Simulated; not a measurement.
The relaxed structure here is a generated cell of AlRu: the first start was made by placing the elements on the sites of a structure type, and the end was not matched to a known phase here, so it may be hypothetical.

A relaxed structure of AlRu. Space group P6₃/mmc (No. 194). The numbers are results of PBEsol (plane waves to 420 eV, PAW, scalar-relativistic), not measurements.

```cif
data_Al6Ru6
_chemical_formula_sum 'Al6 Ru6'
_space_group_name_H-M_alt 'P 1'
_space_group_IT_number 1
_cell_length_a 2.84076
_cell_length_b 2.84076
_cell_length_c 23.61011
_cell_angle_alpha 90.000
_cell_angle_beta 90.000
_cell_angle_gamma 120.000
loop_
_space_group_symop_operation_xyz
  'x, y, z'
loop_
_atom_site_label
_atom_site_type_symbol
_atom_site_fract_x
_atom_site_fract_y
_atom_site_fract_z
_atom_site_occupancy
Al1 Al 0.00000 0.00000 0.25000 1
Al2 Al 0.00000 0.00000 0.75000 1
Al3 Al 0.33333 0.66667 0.58411 1
Al4 Al 0.66667 0.33333 0.08411 1
Al5 Al 0.66667 0.33333 0.41589 1
Al6 Al 0.33333 0.66667 0.91589 1
Ru1 Ru 0.00000 0.00000 0.00000 1
Ru2 Ru 0.00000 0.00000 0.50000 1
Ru3 Ru 0.33333 0.66667 0.16762 1
Ru4 Ru 0.66667 0.33333 0.66762 1
Ru5 Ru 0.66667 0.33333 0.83238 1
Ru6 Ru 0.33333 0.66667 0.33238 1
```

For AlRu, the volume per atom is 13.75 Å³ and the band gap comes out as no gap (metallic). The density of states at the Fermi level comes out as about 0.63 states/eV/atom (0.05 eV Fermi–Dirac broadening, 15×15×2 k-mesh) and the shortest distances is Al–Ru 2.54 Å; Al–Al 2.84 Å; Ru–Ru 2.84 Å. The k-mesh is 15×15×2.

Band energies at high-symmetry points (eV from the Fermi level; labels of this space group; no spin-orbit coupling), from −5 eV up to 3.3 eV:

| point | energies |
|---|---|
| Γ | -4.59 -4.55 -4.31 -2.23 -2.02 -1.88 -1.80 -1.80 -1.80 -1.80 -1.79 -1.79 -1.79 -1.79 -1.76 -1.76 -1.76 -1.76 -1.12 -0.94 -0.32 -0.16 -0.16 -0.13 -0.13 -0.07 -0.07 0.01 0.01 0.02 0.02 0.07 0.07 |
| M | -4.64 -4.61 -4.58 -4.24 -3.69 -3.57 -3.49 -3.43 -3.23 -2.83 -2.83 -1.76 -1.68 -1.57 -1.13 -1.06 -1.01 -0.84 -0.83 -0.73 -0.39 -0.28 -0.26 0.03 1.03 1.55 1.55 1.55 1.55 1.58 1.58 1.77 2.12 |
| K | -4.33 -4.33 -4.33 -4.24 -4.17 -4.17 -3.99 -3.99 -3.96 -3.68 -3.65 -3.65 -3.55 -3.55 -3.47 -3.18 -2.99 -2.99 -2.97 -2.96 -2.96 -2.88 -2.73 -2.73 -2.31 -2.31 -1.79 -1.77 -1.49 -1.49 0.35 0.35 0.68 0.89 1.87 1.87 1.99 1.99 2.44 2.93 3.06 3.06 |
| A | -4.94 -4.94 -4.37 -4.37 -2.17 -2.17 -1.80 -1.80 -1.80 -1.80 -1.79 -1.79 -1.79 -1.79 -1.76 -1.76 -1.76 -1.76 -1.56 -1.56 -0.53 -0.53 -0.15 -0.15 -0.15 -0.15 -0.04 -0.04 -0.04 -0.04 0.05 0.05 0.05 0.05 |
| L | -4.72 -4.72 -4.33 -4.33 -3.64 -3.64 -3.46 -3.46 -3.12 -3.12 -2.38 -2.38 -1.24 -1.24 -1.11 -1.11 -0.94 -0.94 -0.84 -0.84 -0.76 -0.76 0.30 0.30 1.11 1.11 1.55 1.55 1.55 1.55 1.58 1.58 2.89 2.89 |
| H | -4.32 -4.32 -4.30 -4.30 -4.21 -4.21 -3.86 -3.86 -3.84 -3.84 -3.82 -3.82 -3.44 -3.44 -3.30 -3.30 -3.06 -3.06 -2.91 -2.91 -2.91 -2.91 -2.74 -2.74 -2.31 -2.31 -1.78 -1.78 -1.49 -1.49 0.36 0.36 0.78 0.78 1.72 1.72 2.20 2.20 2.67 2.67 2.90 2.90 |

The run was done without spin polarisation, so magnetic order was not tested.

The run could not lose the symmetry of its start: the end is stationary, and may be a saddle point rather than a minimum.
